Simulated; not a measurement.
Computed with DFT PBE, scalar-relativistic, plane waves, PAW. All cells share a 420 eV cutoff and Γ-centred k meshes spaced about 0.3 Å⁻¹ or finer (0.25 for metals, 2π included). No spin polarisation in the final relaxations.

These are static total energies at zero pressure. All come from trial cells, and lower structures may exist.

Question: Which of these relaxed structures of AlIn₂ is the lowest in energy?
A. Space group I4/mmm (No. 139), tetragonal, a = 3.300 Å, c = 13.253 Å. Al is surrounded by 8 In at 3.11 Å and 4 Al at 3.30 Å; In has 4 Al at 3.11 Å and 8 In at 3.30–3.44 Å.
B. Space group Fm-3m (No. 225), cubic, a = 6.807 Å. Al is surrounded by 8 In at 2.95 Å; around In lie 4 Al at 2.95 Å and 6 In at 3.40 Å.
C. Space group I4/mcm (No. 140), tetragonal, a = 7.344 Å, c = 5.423 Å. Al has 2 Al at 2.71 Å and 8 In at 3.09 Å; around In lie 4 Al at 3.09 Å, 7 In at 3.21–3.54 Å and 4 In at 3.93 Å.

Answer: C. It has space group I4/mcm (No. 140); the next, B, with the fluorite type, space group Fm-3m (No. 225), lies 34 meV/atom higher. Counting all near atoms (those within 1.25 times the shortest distance at each site; a plus sign parts nearer from farther groups), the lowest has Al 2+8, In 11 and the next has Al 8, In 4+6. Even the lowest lies +0.08 eV/atom against the elements.

The k mesh leaves some 4 meV/atom of noise in the energy of each metallic cell. Cells relaxed within their symmetry can be saddle points. Some types were kept out of the candidates beforehand, so the set may lack a known form.

Cost: 6 of the runs behind this (PBE cell relaxation; inputs of 3 to 6 atoms) needed 3.2 s to 3.1 min of wall time each (median 10 s), on one thread of Intel Xeon 6975P-C (Granite Rapids). Launch command: `dft run input.yaml --threads 1 --pin off --max-ram 2560MiB --backend cpu --events-out ev --progress --plain --runs-dir out`. The hosts were shared, and the program was a development build.
